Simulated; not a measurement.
BeI$_{2}$:
```
BeI2
1.0
   -3.50700     6.32772     3.06414
    3.50700    -6.32772     3.06414
    3.50700     6.32772    -3.06414
Be I
2 4
Direct
  0.25000   0.25000   0.00000
  0.75000   0.75000   0.00000
  0.60509   0.31006   0.91515
  0.39491   0.68994   0.08485
  0.89491   0.81006   0.70498
  0.10509   0.18994   0.29502
```

Relaxed with PBE. Special points in fractions of this cell's reciprocal vectors: Γ (0.000, 0.000, 0.000); X (0.500, -0.500, 0.500); F0 (0.327, -0.327, 0.673); Σ0 (-0.327, 0.327, 0.327); Λ0 (0.309, 0.309, -0.309); G0 (0.691, -0.309, 0.309); R (0.000, 0.500, 0.000); W (0.250, 0.250, 0.250); S (0.500, 0.000, 0.000); T (0.000, 0.000, 0.500).

**Question.** List the band energies nearest the valence-band maximum at these points for DFT-PBE with PAW potentials.

**Answer.** In eV from the valence-band maximum; about four levels below and three above (degenerate sets whole), none deeper than 8.9 eV; points with the same levels are listed once.

| k | below | above |
|---|---|---|
| Γ | -0.44 -0.37 -0.33 -0.13 | 4.56 4.69 5.01 |
| X | -0.96 -0.58 -0.52 -0.07 | 4.40 4.90 5.28 |
| F0 | -0.78 -0.62 -0.59 -0.01 | 4.73 4.95 5.52 |
| Λ0 | -0.88 -0.53 -0.27 -0.20 | 4.28 4.98 5.49 |
| R | -0.53 -0.53 -0.22 -0.22 | 4.62 4.62 5.53 5.53 |
| W | -0.55 -0.55 -0.23 -0.23 | 4.64 4.64 5.42 5.42 |
| S | -0.73 -0.73 -0.18 -0.18 | 4.63 4.63 5.81 5.81 |
| T | -0.94 -0.57 -0.50 0.00 | 5.00 5.25 5.42 |

Space group Ibam. The workflow started from a Materials Project entry (that database holds measured and hypothetical structures alike); the Crystallography Open Database files this formula in space group No. 72, but the cells were not matched. Whether it is the stable phase at ambient conditions was not checked. The PBE relaxation kept the symmetry of its start; whether a distortion lowers the energy is not shown. The volume lies over 15 % above that of the usual cell of this phase: another minimum, or an error of the functional. A crystal of weakly bound chains computed without a dispersion correction: the cell and the soft elastic constants depend strongly on that. Spin–orbit coupling is left out wherever it is not named.

Potentials: the later of the program's two PAW sets.
